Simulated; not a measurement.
A starting guess for NiGe:

```xyz
4
Lattice="-1.5613 1.5613 5.2859 1.5613 -1.5613 5.2859 1.5613 1.5613 -5.2859" Properties=species:S:1:pos:R:3 pbc="T T T"
Ni     0.0000     0.0000     5.2859
Ni     1.5613     0.0000     2.6430
Ge     0.0000     0.0000     9.6838
Ge     0.0000     1.5613     1.7549
```
Starting moments (μB, in the order of the atoms Ni Ni Ge Ge): 2.0 2.0 0.0 0.0.

Problem. What pressure and largest force component does plane-wave PAW PBE find here?

Solution. 15.1 GPa and 0.24 eV/Å.

Problem. Cell and atoms are relaxed under the start's symmetry. What changes?

Solution. The volume grows by 9.8 % and the energy changes by -88 meV/atom; space group I4_1md. Structure at the end of this first relaxation, on an 11×11×11 k-mesh:
```xyz
4
Lattice="-1.4926 1.4926 6.3533 1.4926 -1.4926 6.3533 1.4926 1.4926 -6.3533" Properties=species:S:1:pos:R:3 pbc="T T T"
Ni     0.0000     0.0000     6.4326
Ni     1.4926     0.0000     3.2559
Ge     0.0000     0.0000    11.5600
Ge     0.0000     1.4926     2.0300
```

The cell is a constructed one: a structure type filled with these elements; neither database checked (COD, Materials Project) lists it. COD files the formula under space group No. 62, so this cell is another polymorph or a model. Its standing as an ambient phase is unchecked. Symmetry was held in the PBE relaxation; whether a distortion lowers the energy is not shown. The workflow began spin-polarised and lost its moments.

Potentials: the later of the program's two PAW sets.
